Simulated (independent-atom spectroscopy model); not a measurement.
Calculated for a thin film: kinematic factor at the mean atomic weight, Rutherford cross section in the laboratory frame with L'Ecuyer screening, area = atoms × cross section. Energy loss, isotope splitting and nuclear resonances are left out, resolution is ideal, and atoms about as light as the ion give no peak. Conditions: 1 MeV ⁴He ions, scattering angle 160°.

Q: Every element of the compound shows at least one peak. Which elements are present, and in what ratio?

```tsv
energy (keV)	relative intensity
707	19.0
788	19.5
821	100.0
```

In this model the signal per atom, relative to the largest, is 0.380 for the peak at 707, 0.778 for the peak at 788, 1.00 for the peak at 821.

A: Sc₂ZnSe₄. Assignments: 707 Sc, 788 Zn, 821 Se. Intensity over signal per atom gives Sc 19.0/0.380 ≈ 50, Zn 19.5/0.778 ≈ 25, Se 100.0/1.00 ≈ 100, in the ratio 2 : 1 : 4.
